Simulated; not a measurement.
All cells below were computed with r2SCAN (plane-wave PAW, no spin polarisation, atoms fixed as given).

Question: Rank them by pressure, from most stretched to most compressed.
A.
Li (500 eV, 13×13×13 mesh on the cell that ran, as a rule the primitive one, fermi-dirac 0.1 eV)
```cif
data_structure
_symmetry_space_group_name_H-M 'Im-3m'
_symmetry_Int_Tables_number 229
_cell_length_a 3.5184
_cell_length_b 3.5184
_cell_length_c 3.5184
_cell_angle_alpha 90.000
_cell_angle_beta 90.000
_cell_angle_gamma 90.000
_cell_volume 43.55
loop_
_atom_site_label
_atom_site_type_symbol
_atom_site_symmetry_multiplicity
_atom_site_Wyckoff_symbol
_atom_site_fract_x
_atom_site_fract_y
_atom_site_fract_z
_atom_site_occupancy
Li1 Li 2 a 0.00000 0.00000 0.00000 1
```
B.
CaPt2 (500 eV, 7×7×7 mesh on the cell that ran, as a rule the primitive one, gaussian 0.022 eV)
Space group I4/mmm (No. 139). a = 4.155 Å, b = 4.155 Å, c = 9.676 Å, α = 90.00°, β = 90.00°, γ = 90.00°
```csv
atom,site,symmetry,x,y,z
Pt,4d,-4m2,0.5000,0.0000,0.7500
Ca,2a,4/mmm,0.0000,0.0000,0.0000
```
C.
SbPbBrO2 (500 eV, 5×5×5 mesh on the cell that ran, as a rule the primitive one, fermi-dirac 0.1249 eV)
Space group Cmcm (No. 63). a = 5.756 Å, b = 12.580 Å, c = 5.597 Å, α = 90.00°, β = 90.00°, γ = 90.00°
```csv
atom,site,symmetry,x,y,z
Pb,4c,m2m,0.5000,0.8812,0.2500
Sb,4c,m2m,0.5000,0.5795,0.2500
O,8e,2..,0.2183,0.0000,0.0000
Br,4c,m2m,0.0000,0.7458,0.2500
```

Answer: B (-14.6 GPa), C (-2.8 GPa), A (-0.4 GPa).

Origins: CaPt2, a known structure type with other elements, at an estimated volume; Li, a database entry at a rescaled volume; SbPbBrO2, a known structure type with other elements, at an estimated volume.

Timing: 3 timed runs behind this took 24 s to 4.4 min of wall time each, on one thread (processor not recorded). The program was a development build.
